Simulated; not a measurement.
SiSe2 (SiS2 type, space group Ibam)

```
SiSe2
1.0
   -3.12043     4.99928     2.93889
    3.12043    -4.99928     2.93889
    3.12043     4.99928    -2.93889
Se Si
4 2
Cartesian
  1.85398   3.79343   2.93889
  1.26645  -1.20585   2.93889
  1.85398   6.20513   0.00000
  1.26645   1.20585   0.00000
  0.00000   0.00000   4.40833
  0.00000   0.00000   1.46944
```

The slice is a (010) plane (indices of the conventional cell) through the point (0.750, 0.750, 0.000) (fractional), spanned by u = [110] and v = [011] in vectors of this cell: u (5.88 Å) and v (6.24 Å, at 90° to u). It covers one period; positions are fractions (u, v).

These are r2SCAN (plane waves to 500 eV, PAW, scalar-relativistic) values and carry that method's errors. k mesh 8×8×8. These are valence fields of a PAW run, semicore shells included where kept as valence: close to a nucleus they are smooth pseudo fields. SiSe2 was relaxed with its symmetry unable to fall. The relaxed volume of SiSe2 is well above the measured one; the method has no dispersion term.

Three fields on this plane, each scaled to ten steps between its own extremes (0 low, 9 high; the total valence density on a logarithmic scale, the potential cut 8 eV below its top; x marks points blanked near nuclei; v = 0 in the bottom row):

Map A
```
|xxxxxx0000xxxxxxxxxxx0000xxxxx|
|xxxxx000000xxxxxxxxx000000xxxx|
|xxxxx000000xxxxxxxxx000000xxxx|
|xxxx11222211xxxxxxx11222211xxx|
|xx112344443211xxx112344443211x|
|001235677653210001235677653210|
|001246899864210001246899864210|
|001246899864210001246899864210|
|001246899864210001246899864210|
|001235677653210001235677653210|
|000123455432100000123455432100|
|000112333321100000112333321100|
|000011122111000000011122111000|
|000000111100000000000111100000|
|000000000000000000000000000000|
|000000000000000000000000000000|
|000000000000000000000000000000|
|000000111100000000000111100000|
|000011122111000000011122111000|
|000112333321100000112333321100|
|000123455432100000123455432100|
|001235677653210001235677653210|
|001246899864210001246899864210|
|001246899864210001246899864210|
|001246899864210001246899864210|
|001235677653210001235677653210|
|xx112344443211xxx112344443211x|
|xxxx11222211xxxxxxx11222211xxx|
|xxxxx000000xxxxxxxxx000000xxxx|
|xxxxx000000xxxxxxxxx000000xxxx|
|xxxxxx0000xxxxxxxxxxx0000xxxxx|
|xxxxxx0000xxxxxxxxxxx0000xxxxx|
```

Map B
```
|xxxxxx0220xxxxxxxxxxx0220xxxxx|
|xxxxx002200xxxxxxxxx002200xxxx|
|xxxxx012210xxxxxxxxx012210xxxx|
|xxxx00222210xxxxxxx01222210xxx|
|xx001222222100xxx001222222100x|
|012333322333321012333322333321|
|445554433445554445554333445554|
|666665544556666666665544556666|
|777776655667777777776655667777|
|888887777778888888887777778888|
|998888888888889998888888888889|
|999999999999999999999999999999|
|999999999999999999999999999999|
|999999999999999999999999999999|
|999999999999999999999999999999|
|999999999999999999999999999999|
|999999999999999999999999999999|
|999999999999999999999999999999|
|999999999999999999999999999999|
|999999999999999999999999999999|
|998888888888889998888888888889|
|888887777778888888887777778888|
|777776655667777777776655667777|
|666665544556666666665544556666|
|445554433445554445554433345554|
|012333322333321012333322333321|
|xx001222222100xxx001222222100x|
|xxxx01222200xxxxxxx01222210xxx|
|xxxxx012210xxxxxxxxx012210xxxx|
|xxxxx002200xxxxxxxxx002200xxxx|
|xxxxxx0220xxxxxxxxxxx0220xxxxx|
|xxxxxx0220xxxxxxxxxxx0220xxxxx|
```

Map C
```
|xxxxxx4334xxxxxxxxxxx4334xxxxx|
|xxxxx654456xxxxxxxxx654456xxxx|
|xxxxx765567xxxxxxxxx765567xxxx|
|xxxx98766789xxxxxxx98766789xxx|
|xx898877778898xxx898877778898x|
|557888888888875557888888888875|
|345788888888754345788888888754|
|124678999987642124678999987642|
|113578999987531113578999987531|
|002478999987420002478999987420|
|001368999986310001368999986310|
|000257888875200000257888875200|
|000124555542100000124555542100|
|000001111110000000001111110000|
|000000000000000000000000000000|
|000000000000000000000000000000|
|000000000000000000000000000000|
|000001111110000000001111110000|
|000124555542100000124555542100|
|000257888875200000257888875200|
|001368999986310001368999986310|
|002478999987420002478999987420|
|113578999987531113578999987531|
|124678999987642124678999987642|
|345788888888754345788888888754|
|557888888888875557888888888875|
|xx898877778898xxx898877778898x|
|xxxx98766789xxxxxxx98766789xxx|
|xxxxx765567xxxxxxxxx765567xxxx|
|xxxxx654456xxxxxxxxx654456xxxx|
|xxxxxx4334xxxxxxxxxxx4334xxxxx|
|xxxxxx4334xxxxxxxxxxx4334xxxxx|
```

Question: Assign the maps to these fields: density of the highest valence band (whole band, smooth part); electron localisation function (ELF); electrostatic potential energy of an electron, from the cell's mean.

Answer: A is the density of the highest valence band (whole band, smooth part); B is the electrostatic potential energy of an electron, from the cell's mean; C is the electron localisation function (ELF).
